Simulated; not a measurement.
The relaxed structure here is a generated cell of Be: the first start was made by placing the elements on the sites of a structure type, and the end was not matched to a known phase here, so it may be hypothetical. Known forms of Be include space group No. 194.

A relaxed structure of Be. Space group Fm-3m (No. 225), fcc (Cu type). Computed with PBEsol (plane waves to 420 eV, PAW, scalar-relativistic).

Space group Fm-3m (No. 225); a = b = c = 3.1476 Å, α = β = γ = 90.00°

| atom | site | symmetry | x | y | z |
|---|---|---|---|---|---|
| Be | 4b | m-3m | 0.5000 | 0.5000 | 0.5000 |
(The calculation used a cell of 1 atom; values per cell refer to that cell.)

| Item | Result |
|---|---|
| Volume per atom | 7.80 Å³ |
| Band gap | zero (metallic) |
| Density of states at the Fermi level | about 0.13 states/eV/atom (0.05 eV Fermi–Dirac broadening, 25×25×25 k-mesh) |
| Shortest distances | Be–Be 2.23 Å |
| k-mesh | 25×25×25 |

No spin polarisation in the result.

The run could not lose the symmetry of its start, so the end can be a saddle point.
